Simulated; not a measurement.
In (body-centred tetragonal), relaxed with PBE (plane waves, PAW): a = b = 3.4529 Å, c = 4.6036 Å, α = β = γ = 90.00°.

Problem. The same phase is relaxed and computed with LDA in the same code. What is the cell now?

Solution. a = 3.3324 Å, b = 3.3324 Å, c = 4.4324 Å, α = 90.00°, β = 90.00°, γ = 90.00°.

Relaxed far from the usual cell of the phase: In, body-centred tetragonal with PBE; In, body-centred tetragonal with LDA. All cells were relaxed under the symmetry of their starts (and spin orders); stability against distortions was not tested throughout. Spin–orbit coupling is left out wherever it is not named.

Potentials: the earlier of the program's two PAW sets. The files were generated under PBE; for other functionals the program regenerates the frozen cores, and for LDA and PBEsol the local potential too.

The program is a plane-wave DFT code.
